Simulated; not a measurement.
Nb2C in space group P-3m1 (No. 164; Nb on 2d, C on 1a) at seven volumes, PBE in a plane-wave PAW code, shape and atoms relaxed at each. One row is withheld.

| V (Å³/atom) | P (GPa) |
|---|---|
| 12.900 | ? |
| 13.326 | 15.52 |
| 13.751 | 7.14 |
| 14.176 | -0.01 |
| 14.602 | -6.08 |
| 15.027 | -11.23 |
| 15.452 | -15.56 |

**Question.** Fit the shown pressures and predict the withheld one.

**Answer.** P = (3/2)B₀(x^(7/2) − x^(5/2))[1 + (3/4)(B′ − 4)(x − 1)] with x = (V₀/V)^(2/3). Least squares on the six rows gives V₀ = 14.175 Å³/atom, B₀ = 219 GPa, B′ = 4.47. At V = 12.900, x = 1.0649 and P = 25.50 GPa. The run itself gave 25.25 GPa.

The workflow started from a Materials Project entry (that database holds measured and hypothetical structures alike); the Crystallography Open Database copy checked does not list it. Whether it is the stable phase at ambient conditions was not checked. Symmetry was held in the PBE relaxation; of distortions, only those at the zone centre were tested. The run is not spin-polarised.

Potentials: the later of the program's two PAW sets.
